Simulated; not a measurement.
Given:

SnO$_{2}$:
```cif
data_O4Sn2
_chemical_formula_sum 'Sn2 O4'
_space_group_name_H-M_alt 'P42/nmc :1'
_space_group_IT_number 137
_space_group_name_Hall 'P 4n 2n -1n'
_cell_length_a 3.55759
_cell_length_b 3.55759
_cell_length_c 5.40319
_cell_angle_alpha 90.000
_cell_angle_beta 90.000
_cell_angle_gamma 90.000
loop_
_space_group_symop_operation_xyz
  'x, y, z'
  '-y+1/2, x+1/2, z+1/2'
  '-x, -y, z'
  'y+1/2, -x+1/2, z+1/2'
  'x+1/2, -y+1/2, -z+1/2'
  '-y, -x, -z'
  '-x+1/2, y+1/2, -z+1/2'
  'y, x, -z'
  '-x+1/2, -y+1/2, -z+1/2'
  'y, -x, -z'
  'x+1/2, y+1/2, -z+1/2'
  '-y, x, -z'
  '-x, y, z'
  'y+1/2, x+1/2, z+1/2'
  'x, -y, z'
  '-y+1/2, -x+1/2, z+1/2'
loop_
_atom_site_label
_atom_site_type_symbol
_atom_site_symmetry_multiplicity
_atom_site_Wyckoff_symbol
_atom_site_fract_x
_atom_site_fract_y
_atom_site_fract_z
_atom_site_occupancy
Sn1 Sn 2 a 0.00000 0.00000 0.00000 1
O1 O 4 d 0.00000 0.50000 0.18205 1
```

This is the PBEsol-relaxed structure.

All from DFT-PBEsol with PAW potentials, unless another level is named. Give the Born charges (a third of the trace).

Sn +4.48, O -2.24 e.

What about the electronic dielectric constant ε∞ (DFPT)?

5.69 (xx = yy), 5.51 (zz).

Space group P4_2/nmc. The cell is a constructed one: a structure type filled with these elements; neither database checked (COD, Materials Project) lists it. It is not the phase usual at ambient conditions (space group No. 136). The PBEsol relaxation kept the symmetry of its start. At this level the phase is mechanically unstable. Scalar-relativistic: spin–orbit coupling is off unless named, which matters more the heavier the elements.

Potentials: the later of the program's two PAW sets.
